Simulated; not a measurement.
# CsCl-type AcSe

Computed with an electronic-structure code (plane waves, PAW, 600 eV cutoff): PBEsol, scalar-relativistic, no spin polarisation, 8×8×8 k-mesh, Gaussian smearing of 0.05 eV; PAW files: the program's generated set soft_2.

```xyz
2
Lattice="3.7793 0.0000 0.0000 0.0000 3.7793 0.0000 0.0000 0.0000 3.7793" Properties=species:S:1:pos:R:3 pbc="T T T"
Ac    0.0000    0.0000    0.0000
Se    1.8897    1.8897    1.8897
```

This is a trial structure made by placing the elements on a prototype's sites, so it needn't be the stable form.

The cell above was scaled in volume, its shape and atoms being fixed by the lattice's symmetry. Energies are counted from the cell above.

```
V (Å³/atom)  ΔE (meV/atom)  P from the stress (GPa)
     25.911          10.25                     3.17
     26.451           2.45                     1.51
     26.991           0.00                     0.02
     27.531           2.33                    -1.30
     28.070           8.91                    -2.49
```

Question: Do the energies and the pressures agree? Compare −ΔE/ΔV between neighbouring points (1 meV/Å³ = 0.1602 GPa) with the mean of their pressures.

Answer: 
| interval (Å³/atom) | −ΔE/ΔV (GPa) | mean P (GPa) |
| --- | --- | --- |
| 25.91 to 26.45 | 2.3 | 2.3 |
| 26.45 to 26.99 | 0.7 | 0.8 |
| 26.99 to 27.53 | -0.7 | -0.6 |
| 27.53 to 28.07 | -2.0 | -1.9 |
They differ by 0.05 GPa at most.

Question: What do the two routes give for V0, B0 and B0′?

Answer: A third-order Birch–Murnaghan fit of the energies: V0 = 26.99 Å³/atom, B0 = 71 GPa, B0′ = 4.7. A polynomial of P in ln V, with B = −dP/d ln V at P = 0: V0 = 27.00 Å³/atom, B0 = 70 GPa, B0′ = 4.6.

B0·V0 = 70.8 GPa × 26.99 Å³ = 11.92 eV/atom sets the scale: near the minimum ΔE ≈ ½ B0 V0 x², with x = V/V0 − 1, and a pressure of 0.7 GPa squeezes the volume by about 1 %. At the ends of the curve: x = −4.0 % predicts 9.5 meV/atom and the run gives 10.3; x = +4.0 % predicts 9.6 meV/atom and the run gives 8.9. The curve is steeper than the parabola on the compressed side and flatter on the expanded side: the bulk modulus rises with pressure.

No spin–orbit coupling, a notable omission for heavy elements. The cell is a metal with an odd number of electrons, and spin polarisation wasn't tried.

Run times: 5 of the runs behind this (PBEsol single point; inputs of 2 atoms) needed 3.2 to 10 s of wall time each (median 3.3 s), on 4 threads (processor not recorded). The program was a development build.
